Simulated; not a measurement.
MgTi3N3O, first-principles data

MgTi$_{3}$N$_{3}$O:
```
MgTi3N3O
1.0
    2.97899     0.00000     0.00000
    0.00000     2.97899     0.00000
    0.00000     0.00000     8.58966
Ti N Mg O
3 3 1 1
Direct
  0.00000   0.00000   0.76345
  0.50000   0.50000   0.00000
  0.00000   0.00000   0.23655
  0.50000   0.50000   0.74916
  0.00000   0.00000   0.00000
  0.50000   0.50000   0.25084
  0.50000   0.50000   0.50000
  0.00000   0.00000   0.50000
```

Space group P4/mmm (No. 123); conventional cell a = b = 2.9790 Å, c = 8.5897 Å, α = β = γ = 90.00°.

Method: DFT-r²SCAN with PAW potentials. Geometry: relaxed at this level of theory. Other levels are named where they apply.

**Cell and energy**

* **Volume per atom**: 9.53 Å³
* **Density**: 4.92 g/cm³
* **Formation energy from the elements (no fitted shifts)**: -2.12 eV/atom

**Electronic structure**

- Electronic character: metallic (no gap)
- Density of states at the Fermi level: 0.31 states/eV per atom (mean over ±0.08 eV)

**Magnetism**

Magnetic order: non-magnetic (starting moments vanished)

**Mechanics**

- Bulk modulus (Birch–Murnaghan fit) = 239 GPa
- Pressure derivative B′ = 4.9

**Charges**

* **Bader charges**: Ti +1.75 to +1.87, N -1.87 to -1.86, Mg +1.74, O -1.63 e

The start of the workflow was typed in or built on a structure type; neither database checked (COD, Materials Project) lists it. Its standing as an ambient phase is unchecked. The r²SCAN relaxation kept the symmetry of its start; whether a distortion lowers the energy is not shown. The workflow began spin-polarised and lost its moments. The compound may be a true metal, but semilocal functionals without U, or a wrong spin order, can also close a gap. The references are the lowest solids computed at this level, not always the standard phases (solids in place of the gases).

Potentials: the earlier of the program's two PAW sets. The files were generated under PBE; for other functionals the program regenerates the frozen cores, and for LDA and PBEsol the local potential too.
